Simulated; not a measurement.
Polymorphs of Ti, each relaxed with DFT-PBE with PAW potentials:

A: diamond (Fd-3m)
a = 6.029 Å, b = 6.029 Å, c = 6.029 Å, α = 90.00°, β = 90.00°, γ = 90.00°

```
atom  site  symmetry       x       y       z
----  ----  --------  ------  ------  ------
Ti      8b      -43m  0.5000  0.5000  0.5000
```

B: P6/mmm
a = b = 4.5806 Å, c = 2.8311 Å, α = β = 90.00°, γ = 120.00°

```csv
atom,site,symmetry,x,y,z
Ti,1a,6/mmm,0.0000,0.0000,0.0000
Ti,2d,-6m2,0.3333,0.6667,0.5000
```

C: β-Sn type (I4_1/amd)
a = b = 4.985 Å, c = 2.810 Å, α = β = γ = 90.00°

```
atom  site  symmetry       x       y       z
----  ----  --------  ------  ------  ------
Ti      4a      -4m2  0.0000  0.0000  0.0000
```

**Question.** Rank these by energy per atom at 0 K (lowest first), as PBE gives it.

**Answer.** B (+0 meV/atom), C (+437 meV/atom), A (+2156 meV/atom)

Spin orders computed, not proven ground states: A ferromagnetic. Constructed cells (a structure type filled with these elements, in neither database checked): C. Typed or built starts, not in the databases checked: A. Not the usual ambient phase: A; B; C. Unstable at this level: C. All cells were relaxed under the symmetry of their starts (and spin orders); stability against distortions was not tested throughout. Rows with no word on spin ran without spin polarisation.

Energies hold the estimated change up to a 700 eV cutoff; steps of a few meV lie near the error of the meshes.

Potentials: the later of the program's two PAW sets.
